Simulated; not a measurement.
A short materials screen. The figure of merit zT = S²σT/(κ_e + κ_L) asks for a large power factor and a small lattice thermal conductivity.

Si serves as the reference. n-type doping of 1e19 cm⁻³, T = 300 K, cubic crystals. Assumed for all rows: τ = 20 fs, κ_L = 2 times the amorphous limit, Lorenz number 2.0×10⁻⁸ WΩ/K².

Computed with a plane-wave PAW program. gap, Seebeck coefficient, power factor at 10 fs: PBEsol with spin–orbit coupling, rigid bands, constant relaxation time, 300 K; conductivity mass, dilute limit: PBEsol with spin–orbit coupling, conductivity mass at 300 K from full bands, harmonic mean over directions; summed sound speed, volume per atom: r²SCAN, elastic tensor and relaxed cell. Band-transport values of all rows: cell and atoms relaxed with PBEsol.

Runs started from generated or typed cells of the structure named: Si (for some of its values); GaP (for some of its values); BP (for some of its values); CdS (for some of its values); ZnS (for some of its values); MgS (for some of its values); MgSe (for some of its values). Not checked to be the ambient phase: CsH (rock salt). Spin–orbit coupling is left out unless named.

```csv
crystal,E_g (eV),S (μV/K),power factor at 10 fs (μW/(cm·K²)),"conductivity mass, dilute limit (mₑ)",v_l + 2v_t (km/s),V (Å³/atom)
SrTe (rock salt),1.29,−282,6.49,0.34,8.1,37.69
"Si (diamond type), reference",0.45,−309,9.43,–,19.9,20.17
GaP (zinc blende),1.43,−332,8.94,0.35,13.8,20.25
BP (zinc blende),1.10,−336,9.62,0.33,26.9,11.67
CdS (zinc blende),1.00,−79,1.19,0.13,8.0,25.38
CsH (rock salt),2.06,−313,6.05,0.46,5.1,32.48
ZnS (zinc blende),2.07,−104,1.61,0.18,11.4,19.56
MgS (rock salt),2.70,−261,5.40,0.35,17.0,17.61
NaI (rock salt),3.25,−141,2.08,0.26,6.2,33.71
MgSe (rock salt),1.64,−241,5.52,0.29,12.2,20.48
```

Definitions used: power factor = value at 10 fs × τ/10 fs; σ = power factor/S²; κ = 2 × 0.5567 (v_l + 2v_t)/V^(2/3) + LσT, with LσT = 6.0×10⁻⁴ σ; zT = 0.03 × power factor/κ in these units.

Problem. Compute power factor, σ, κ and zT for CsH (rock salt), showing the steps.

Solution. 
1. power factor: 6.05 × 20/10 = 12.10 μW/(cm·K²)
2. σ = 10⁶ × 12.10/(−313)² = 123.5 S/cm
3. κ = 2 × 0.5567 × 5.1/32.48^(2/3) + 6.0×10⁻⁴ × 123.5 = 0.632 W/(m·K)
4. zT = 0.03 × 12.10/0.632 = 0.57

Problem. Rank all rows by zT, highest first.

Solution. The same steps for every row:

```csv
crystal,power factor (μW/(cm·K²)),σ (S/cm),κ total (W/(m·K)),zT
SrTe (rock salt),12.98,163.2,0.900,0.43
"Si (diamond type), reference",18.86,197.5,3.109,0.18
GaP (zinc blende),17.88,162.2,2.165,0.25
BP (zinc blende),19.24,170,5.923,0.097
CdS (zinc blende),2.380,381.3,1.260,0.057
CsH (rock salt),12.10,123.5,0.632,0.57
ZnS (zinc blende),3.220,297.7,1.927,0.050
MgS (rock salt),10.80,158.5,2.891,0.11
NaI (rock salt),4.160,209.2,0.787,0.16
MgSe (rock salt),11.04,190,1.929,0.17
```

Ranking by zT, highest first: CsH (rock salt) (0.57 ± 0.097), SrTe (0.43 ± 0.073), GaP (0.25 ± 0.044), Si (0.18 ± 0.032) ≈ MgSe (0.17 ± 0.030) ≈ NaI (0.16 ± 0.026), MgS (0.11 ± 0.020) ≈ BP (0.097 ± 0.018), CdS (0.057 ± 0.0092) ≈ ZnS (0.050 ± 0.0086). The ± follows from allowances picked for this note (Seebeck coefficient 5 %, power factor at 10 fs 15 %, summed sound speed 3 %, volume per atom 1 %, 10 % for the model), carried to first order and added in quadrature; ≈ joins neighbours closer than their two ± added in quadrature. On this figure 3 of 9 candidates do clearly better than the reference.

τ and κ_L are assumptions, so zT ranks band structures and softness and predicts no measured value: such a κ_L supposes heavy alloying or nanostructuring, and stiff single crystals conduct many times more. Whether the doping can be reached is untested. Where several phases of a formula are at hand, those over 0.1 eV/atom above the lowest were not drawn (by r²SCAN where it compared them, else by the largest value; a layered or molecular lowest phase counts only with a dispersion term); other phases could lie lower still. The rows are a sample and no shortlist: familiar crystals first, some related and some not, whatever their agreement with measurement; tables with many equal figures were not kept. Limits of the draw: cubic crystals, gap of 0.15 to 3.5 eV, |S| over 40 μV/K, heavy elements only with spin–orbit coupling; no unfamiliar magnets, and cubic perovskites only if shown or known to be stable. As a rule kept out of such tables: 4f compounds, open-shell compounds run without a Hubbard term, cells found unstable in the tests at hand, cells close to a higher symmetry, and runs set to a pressure or over 12 % in volume from the crystal's fullest run. A dash marks a value that is not given here.
